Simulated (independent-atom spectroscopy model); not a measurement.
Simulated survey. Each area is atoms × Dirac-Hartree-Slater cross section × dipole angular factor (unpolarised light) × TPP-2M mean free path, with flat transmission and tabulated elemental binding energies, so there are no chemical shifts. The TPP-2M gap parameter is set to 0, which shortens the paths if the solid is an insulator. At this photon energy non-dipole terms are ignored and TPP-2M is extrapolated. Listed are full shells bound by more than 14 eV, with kinetic energy above 150 eV and area above 1 % of the strongest (a doublet is listed only if both partners pass the cuts on binding and kinetic energy, and then whole if its stronger partner passes 1 %); Auger lines and the 2s levels of N, O and F are left out, and shallow levels are bands in real solids. Conditions: photon energy 5414.7 eV, 45° between source and analyser; density 5.388 g/cm³.

**Question.** Which composition gives this spectrum?

```
binding energy (eV)  relative intensity
               14.8                 3.5
               17.0                 2.0
               30.3                 2.4
               75.1                 6.5
               77.3                 3.5
               89.9                11.8
               92.6                 8.4
              122.5                 8.2
              162.5                 2.2
              163.6                 1.1
              178.6                23.7
              192.0                13.3
              230.9                 7.8
              253.5                13.1
              685.4                12.6
              780.5                60.3
              795.7                43.0
              932.7                45.9
              952.3                24.6
             1063.0               100.0
             1096.7                47.7
             1137.0                55.2
             1293.0                46.4
             2472.0                77.6
```

In this model the signal per atom, relative to the largest, is 1.00 for the peak at 1063.0, 0.477 for the peak at 1096.7, 0.776 for the peak at 2472.0, 0.126 for the peak at 685.4.

A. BaCuSF
B. Ba₂CuS₂F
C. Ba₂Cu₂SF
D. Ba₂CuSF₂

**Answer.** A. Assignments: 14.8 Ba 5p3/2, 17.0 Ba 5p1/2, 30.3 Ba 5s, 75.1 Cu 3p3/2, 77.3 Cu 3p1/2, 89.9 Ba 4d5/2, 92.6 Ba 4d3/2, 122.5 Cu 3s, 162.5 S 2p3/2, 163.6 S 2p1/2, 178.6 Ba 4p3/2, 192.0 Ba 4p1/2, 230.9 S 2s, 253.5 Ba 4s, 685.4 F 1s, 780.5 Ba 3d5/2, 795.7 Ba 3d3/2, 932.7 Cu 2p3/2, 952.3 Cu 2p1/2, 1063.0 Ba 3p3/2, 1096.7 Cu 2s, 1137.0 Ba 3p1/2, 1293.0 Ba 3s, 2472.0 S 1s. Intensity over signal per atom gives Ba 100.0/1.00 ≈ 100, Cu 47.7/0.477 ≈ 100, S 77.6/0.776 ≈ 100, F 12.6/0.126 ≈ 100, in the ratio 1 : 1 : 1 : 1.
